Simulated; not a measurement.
Input:

TiAl:
```
TiAl
1.0
    0.00000     3.19037     3.19037
    3.19037     0.00000     3.19037
    3.19037     3.19037     0.00000
Al Ti
2 2
Direct
  0.25000   0.25000   0.25000
  0.00000   0.00000   0.00000
  0.50000   0.50000   0.50000
  0.75000   0.75000   0.75000
```

This is the PBE-relaxed structure.

### Question
All from plane-wave PAW PBE, unless another level is named. Give the density of states at the Fermi level.

### Answer
1.5 states/eV per atom (mean over ±0.08 eV).

### Question
Give the formation energy from the elements (no fitted shifts).

### Answer
-0.059 eV/atom.

Space group Fd-3m. The cell is a constructed one: a structure type filled with these elements; neither database checked (COD, Materials Project) lists it. It is not the phase usual at ambient conditions (space group No. 123). The cell was relaxed with PBE under the symmetry of its start; whether a distortion lowers the energy is not shown. No spin polarisation was allowed. The references are the lowest solids computed at this level, not always the standard phases.

Potentials: the later of the program's two PAW sets.
